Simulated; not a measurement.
Ba2TeS as one 4-atom ordering (R-3m) on the rocksalt lattice, relaxed with r2SCAN, was run under altered settings. All numbers are computed, without spin polarisation but where a row says otherwise.

```
CELL_PARAMETERS angstrom
2.37562 1.37156 7.82254
-2.37562 1.37156 7.82254
0.00000 -2.74312 7.82254
ATOMIC_POSITIONS crystal
S 0.00000 0.00000 0.00000
Te 0.50000 0.50000 0.50000
Ba 0.25754 0.25754 0.25754
Ba 0.74246 0.74246 0.74246
```

The base run's other keys:
```yaml
kpoints:
  mp_grid: { grid: [4, 4, 4] }
hamiltonian:
  xc: pbesol
scf:
  occupations: { method: fixed }
  n_extra_bands: 5
```

It takes 6 iterations with 2961 plane waves at 420 eV and 13 k points, and leaves a mean stress of -1.64 GPa. The gap over this mesh is 1.537 eV. It ran on 4 threads of Intel(R) Xeon(R) Platinum 8488C (Sapphire Rapids), on a shared host.

Outcomes, with energy and stress as changes against the base:
```csv
setting,outcome,ΔF (meV/atom),Δ mean stress (GPa),gap on the mesh (eV),iterations,wall time
scf.occupations: methfessel_paxton 0.2,converged,0.0,0.00,1.537,6,1.2 s
"kpoints.mp_grid.grid: [3, 3, 3]",converged,+8.0,+0.07,1.794,6,0.76 s
"kpoints.mp_grid.grid: [8, 8, 1]","converged, warned",-4.1,-0.05,1.538,6,1.6 s
scf.occupations: cold 0.001,converged,0.0,0.00,1.537,6,1.1 s
hamiltonian.dispersion: d3bj,converged,-321,-1.41,1.537,6,1.5 s
hamiltonian.xc: lda,converged,–,-1.13,1.482,6,1.1 s
scf.mixing.ndim: 1,converged,0.0,0.00,1.537,18,1.6 s
basis.ecutwfc: 200,"converged, warned",+2202,-0.24,1.569,7,0.63 s
scf.occupations: methfessel_paxton 0.05,converged,0.0,0.00,1.537,6,1.1 s
scf.occupations: fermi_dirac 0.05,converged,0.0,0.00,1.537,6,1.4 s
hamiltonian.dispersion: d4,converged,-152,-0.66,1.537,6,1.2 s
scf.occupations: cold 0.2,converged,0.0,0.00,1.537,6,1 s
basis.xc_grid: 3,converged,0.0,0.00,1.537,6,1.1 s
hamiltonian.xc: b3pw,refused,–,–,–,–,0.03 s
```
A dash marks a value that wasn't obtained or can't be compared. Stress is positive in compression. Its mean hides that meshes of lower symmetry stress the axes unequally. The base took 1.2 s.

- kpoints.mp_grid.grid: [3, 3, 3]. The free energy moves by +8.0 meV an atom, the mean stress by +0.07 GPa and the gap on the mesh by +0.257 eV (to 1.794). The gap changes mostly because other points are sampled; a mesh that misses a band edge overestimates it. The mesh is too coarse.
- kpoints.mp_grid.grid: [8, 8, 1]. The free energy moves by -4.1 meV an atom, the mean stress by -0.05 GPa and the gap on the mesh by 0.000 eV (to 1.538). The mesh breaks the crystal's symmetry, so the stress, and any force that symmetry no longer fixes, lose it too. The mesh is too coarse. Warned: symmetry narrowed by mesh.
- hamiltonian.dispersion: d3bj. The free energy moves by -321 meV an atom, the mean stress by -1.41 GPa and the gap on the mesh by 0.000 eV (to 1.537). A pairwise correction adds to energy, forces and stress and leaves the bands alone.
- basis.ecutwfc: 200. 1009 plane waves in place of 2961. The free energy moves by +2202 meV an atom, the mean stress by -0.24 GPa and the gap on the mesh by +0.032 eV (to 1.569). The basis is too small: these are errors of the cutoff. Warned: cutoff below recommended.
- hamiltonian.dispersion: d4. The free energy moves by -152 meV an atom, the mean stress by -0.66 GPa and the gap on the mesh by 0.000 eV (to 1.537). A pairwise correction adds to energy, forces and stress and leaves the bands alone.
- hamiltonian.xc: b3pw. The program doesn't start. Error: YAML parse error: line 14 column 7: hamiltonian.xc: unknown variant `b3pw`, expected one of […]

Within 1 meV an atom, 0.1 GPa and 0.005 eV of the base stay: scf.occupations: methfessel_paxton 0.2; scf.occupations: cold 0.001; scf.mixing.ndim: 1; scf.occupations: methfessel_paxton 0.05; scf.occupations: fermi_dirac 0.05; scf.occupations: cold 0.2; basis.xc_grid: 3.

No spin-orbit coupling is included; it can move band edges with weight on the heavy atoms by tenths of an eV.
